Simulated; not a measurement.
Input deck for the program, then the block of the output on the nuclei.

The cell is a computed structure from the Materials Project (it need not be an observed phase).

```yaml
crystal:
  lattice:
    - [5.5411812403, -2.944284333, 0.0]
    - [5.5411812403, 2.944284333, 0.0]
    - [-1.0847049304, 0.0, 15.0114118745]
  atoms:
    - { symbol: Ba, position: [0.3068735, 0.3068735, 0.377649] }
    - { symbol: Ba, position: [0.3156455, 0.3156455, 0.796246] }
    - { symbol: Ba, position: [0.6568875, 0.6568875, 0.641683] }
    - { symbol: Ba, position: [0.652625, 0.652625, 0.926417] }
    - { symbol: Ba, position: [0.3572575, 0.3572575, 0.058173] }
    - { symbol: Ba, position: [0.713124, 0.713124, 0.197919] }
    - { symbol: Li, position: [0.499613, 0.499613, 0.272318] }
    - { symbol: Nb, position: [0.003124, 0.003124, 0.814586] }
    - { symbol: Nb, position: [0.008189, 0.008189, 0.185168] }
    - { symbol: Ir, position: [0.005709, 0.005709, 0.004584] }
    - { symbol: Cl, position: [0.640134, 0.640134, 0.409812] }
    - { symbol: Cl, position: [0.3047615, 0.3047615, 0.582968] }
    - { symbol: O, position: [0.703626, 0.175157, 0.911462] }
    - { symbol: O, position: [0.850048, 0.334256, 0.763485] }
    - { symbol: O, position: [0.682283, 0.156705, 0.25019] }
    - { symbol: O, position: [0.334256, 0.850048, 0.763485] }
    - { symbol: O, position: [0.8520635, 0.8520635, 0.745852] }
    - { symbol: O, position: [0.314417, 0.8203, 0.096451] }
    - { symbol: O, position: [0.1599015, 0.1599015, 0.251588] }
    - { symbol: O, position: [0.8203, 0.314417, 0.096451] }
    - { symbol: O, position: [0.8521915, 0.8521915, 0.077098] }
    - { symbol: O, position: [0.175157, 0.703626, 0.911462] }
    - { symbol: O, position: [0.156705, 0.682283, 0.25019] }
    - { symbol: O, position: [0.1562855, 0.1562855, 0.927264] }
kpoints:
  mp_grid: { grid: [5, 5, 2] }
scf:
  occupations: { method: fermi_dirac, width: 0.02 }
hamiltonian:
  xc: r2scan
  pseudopotentials: { kind: paw }
output:
  forces: true
  stress: true
  populations: true
  efg:
    quadrupole_moments_barn:
      Ba: 0.236
      Li: -0.0401
      Nb: -0.32
      Ir: 0.751
      Cl: -0.08112
      O: -0.02558
    contact_densities: true
  write_density: true
  write_potential: true
  elf: true
  volumetric_format: npy
```

```sh
dft run input.yaml --threads 2 --pin off --max-ram 5120MiB --backend cpu --events-out ev --progress --plain --runs-dir out
```

Of the output, the block on the nuclei alone is shown; the set-up, the SCF iterations, energies, forces and stress are cut. One atom of each set with nearly equal values is shown.

```
--- PAW observables at the nuclei: V_zz in 10²¹ V/m², potentials from the cell's mean, atoms counted from 1 ---
  atom   1  Ba V_zz =   -20.133377   η = 0.1497   by run symmetry: allowed   C_q = -114.8902 MHz
            electrostatic potential = -9620.657790 V   contact ρ = 2064265.959802 e/Å³
  atom   2  Ba V_zz =    -6.583146   η = 0.7865   by run symmetry: allowed   C_q = -37.5664 MHz
            electrostatic potential = -9621.994178 V   contact ρ = 2064265.541246 e/Å³
  atom   3  Ba V_zz =   -10.784304   η = 0.1505   by run symmetry: allowed   C_q = -61.5401 MHz
            electrostatic potential = -9621.273758 V   contact ρ = 2064269.845591 e/Å³
  atom   4  Ba V_zz =    +8.826805   η = 0.5096   by run symmetry: allowed   C_q = +50.3698 MHz
            electrostatic potential = -9621.860614 V   contact ρ = 2064262.923366 e/Å³
  atom   5  Ba V_zz =    +9.856826   η = 0.1125   by run symmetry: allowed   C_q = +56.2475 MHz
            electrostatic potential = -9621.846937 V   contact ρ = 2064263.884745 e/Å³
  atom   6  Ba V_zz =   +13.560633   η = 0.9047   by run symmetry: allowed   C_q = +77.3831 MHz
            electrostatic potential = -9622.107427 V   contact ρ = 2064271.304473 e/Å³
  atom   7  Li V_zz =    +0.639684   η = 0.7954   by run symmetry: allowed   C_q = -0.6202 MHz
            electrostatic potential = -171.396282 V   contact ρ = 94.310316 e/Å³
  atom   8  Nb V_zz =    +6.243526   η = 0.4997   by run symmetry: allowed   C_q = -48.3097 MHz
            electrostatic potential = -6132.069938 V   contact ρ = 540542.174146 e/Å³
  atom   9  Nb V_zz =    -3.306116   η = 0.8121   by run symmetry: allowed   C_q = +25.5813 MHz
            electrostatic potential = -6131.794585 V   contact ρ = 540540.765615 e/Å³
  atom  10  Ir V_zz =   +10.439252   η = 0.1514   by run symmetry: allowed   C_q = +189.5674 MHz
            electrostatic potential = -15777.144018 V   contact ρ = 11160972.706376 e/Å³
  atom  11  Cl V_zz =    -1.736486   η = 0.4900   by run symmetry: allowed   C_q = +3.4061 MHz
            electrostatic potential = -1776.704091 V   contact ρ = 24059.584834 e/Å³
  atom  12  Cl V_zz =    +0.489553   η = 0.7461   by run symmetry: allowed   C_q = -0.9602 MHz
            electrostatic potential = -1777.087247 V   contact ρ = 24059.675220 e/Å³
  atom  13  O  V_zz =    +7.545843   η = 0.5263   by run symmetry: allowed   C_q = -4.6673 MHz
            electrostatic potential = -624.121771 V   contact ρ = 2152.517778 e/Å³
  atom  14  O  V_zz =    -1.454079   η = 0.3628   by run symmetry: allowed   C_q = +0.8994 MHz
            electrostatic potential = -624.272431 V   contact ρ = 2153.072869 e/Å³
  atom  15  O  V_zz =    -1.909826   η = 0.8941   by run symmetry: allowed   C_q = +1.1813 MHz
            electrostatic potential = -624.248665 V   contact ρ = 2152.276636 e/Å³
  atom  17  O  V_zz =    +1.587404   η = 0.6559   by run symmetry: allowed   C_q = -0.9818 MHz
            electrostatic potential = -624.077323 V   contact ρ = 2153.289315 e/Å³
  atom  18  O  V_zz =    +7.542582   η = 0.5227   by run symmetry: allowed   C_q = -4.6653 MHz
            electrostatic potential = -624.009151 V   contact ρ = 2152.787965 e/Å³
  atom  19  O  V_zz =    +2.341523   η = 0.3392   by run symmetry: allowed   C_q = -1.4483 MHz
            electrostatic potential = -623.857109 V   contact ρ = 2153.326523 e/Å³
  atom  21  O  V_zz =    +6.828674   η = 0.4688   by run symmetry: allowed   C_q = -4.2237 MHz
            electrostatic potential = -624.045708 V   contact ρ = 2152.670435 e/Å³
  atom  24  O  V_zz =    +8.100265   η = 0.4647   by run symmetry: allowed   C_q = -5.0102 MHz
            electrostatic potential = -624.369193 V   contact ρ = 2152.548600 e/Å³
```

Hardware: 2 threads of Arm Neoverse V2 (aarch64; 28 cores open to the job, memory cap 5.0 GiB, no GPU), a shared host with a load of 0.8 a core. Wall time 4.4 min, CPU time 8.8 min, peak memory 2.5 GiB.

The largest force is 0.8 eV/Å, so the atoms aren't at the calculated equilibrium and relaxing them would move these values. Spin–orbit coupling is left out, which by the program's warning shifts gradients at and beside heavy atoms such as Ir by some per cent, and by up to a factor of two. With these PAW files V_zz is typically within 2 to 3 % of all-electron values, but misses above 10 % occur on Li.
